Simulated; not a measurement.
**EuSb in the zincblende structure**

The computed numbers are results of PBE+U (U_eff = 6 eV on Eu 4f), scalar-relativistic (collinear spin) in a plane-wave PAW code at 420 eV, Γ-centred 8×8×8 mesh, 0.05 eV Gaussian smearing. The datasets are the program's generated set soft_2.

```xyz
2
Lattice="0.0000 3.7322 3.7322 3.7322 0.0000 3.7322 3.7322 3.7322 0.0000" Properties=species:S:1:pos:R:3 pbc="T T T"
Eu    0.0000    0.0000    0.0000
Sb    1.8661    1.8661    1.8661
```

The structure was built from a prototype; whether the compound forms in it isn't claimed.

Magnetic state: ferromagnetic, site spin moments Eu 7.01; Sb 0.45 μB.

The run above is the reference. The same cell was run again with other input settings; several of them aren't fit for production, so the rows show the settings' effect and aren't properties of the material.

| keys changed | outcome | ΔE (meV/atom) | P (GPa) | gap on the mesh (eV) | cell moment (μB) | largest force component (eV/Å) | SCF iterations | rough core-seconds | new warnings |
| --- | --- | --- | --- | --- | --- | --- | --- | --- | --- |
| none (reference) | converged | 0.0 | 0.0 | metal | 8.00 | 0.000 | – | – | – |
| kpoints.mp_grid.grid: [8, 8, 8] → [5, 5, 5]; accuracy: "high" | converged | -2.2 | 0.0 | metal | 8.00 | 0.000 | 25 | 50 | given moment on shells |
| basis.xc_grid: 3; scf.occupations.width: 0.05 → null; scf.occupations.method: "gaussian" → "tetrahedron_uncorrected" | converged | 1.5 | 0.0 | metal | 8.00 | 0.000 | 16 | 30 | band table not solved further |
| scf.lower_state_search: "off"; kpoints.mp_grid.grid: [8, 8, 8] → [6, 6, 6] | converged | -0.7 | 0.0 | metal | 8.00 | 0.000 | 16 | 16 | – |
| basis.ecutrho_ratio: 4 → 8 | converged | 0.0 | 0.0 | metal | 8.00 | 0.000 | 22 | 130 | given moment on shells |
| basis.ecutrho_ratio: 4 → 9 | converged | 0.0 | 0.0 | metal | 8.00 | 0.000 | 23 | 140 | given moment on shells |

These changes also left energy (to 0.1 meV/atom), pressure, gap, moment and forces as in the reference: accuracy: "low".

ΔE is the energy with the smearing extrapolated to zero. It is left out where the change alters the Hamiltonian or the spin treatment. The varied runs start from atomic densities (corrected by the program's trained start where that serves), with the default search for lower states unless a row changes it, while the reference went on from a saved state, so a magnet may end in another state whatever the setting.

(1) What happens with these changes: hamiltonian.dispersion: "d4"?

Answer:

(1) outcome converged, P (GPa) -0.8, gap on the mesh (eV) metal, cell moment (μB) 8.00, largest force component (eV/Å) 0.000, SCF iterations 22, rough core-seconds 130, new warnings given moment on shells.

The pair part of a dispersion correction pulls inward (a three-body part mostly pushes out), and in metals and ionic crystals with large ions it often overbinds.

2 further runs (cut off, refused for memory, with changed atoms or starts, or in doubt) are left out.

Of the reference: Spin–orbit coupling, which matters for such heavy elements, is left out. The run wasn't fully tested for a lower electronic state. Site moments are of spin, integrated over atomic spheres. The moments were started parallel, and the real magnetic order may be another.

Hardware used for the timed runs behind this: 2 threads of Arm Neoverse V1. The hosts were shared with other jobs. The program was a development build.
